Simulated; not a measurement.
**Question.** Each is relaxed and computed with DFT-r²SCAN with PAW potentials. Which is the only one with a gap?
A) Ti2AlC, P6_3/mmc (Ti on 4f, Al on 2d, C on 2a)
B) AlN, P4_2/mnm (Al on 4g, N on 4f)
C) SrAlGe, P-6m2 (Sr on 1a, Al on 1f, Ge on 1d)
D) AlV2C, P6_3/mmc (Al on 2d, V on 4f, C on 2a)

**Answer.** B, AlN, P4_2/mnm (Al on 4g, N on 4f). AlN: gap 4.48 eV; SrAlGe: metal; Ti2AlC: metal; AlV2C: metal. Typed or built starts, not in the databases checked: AlN, P4_2/mnm (Al on 4g, N on 4f). Not the usual ambient phase: AlN, P4_2/mnm (Al on 4g, N on 4f). Standing as an ambient phase not checked: SrAlGe, P-6m2 (Sr on 1a, Al on 1f, Ge on 1d); Ti2AlC, P6_3/mmc (Ti on 4f, Al on 2d, C on 2a). Began spin-polarised and lost the moments: AlV2C, P6_3/mmc (Al on 2d, V on 4f, C on 2a). Perhaps ordered models of mixed-site phases: SrAlGe, P-6m2 (Sr on 1a, Al on 1f, Ge on 1d). All cells were relaxed under the symmetry of their starts (and spin orders); stability against distortions was not tested throughout. Rows with no word on spin ran without spin polarisation. Scalar-relativistic: spin–orbit coupling is off unless named, which matters more the heavier the elements.

Potentials: the later of the program's two PAW sets.
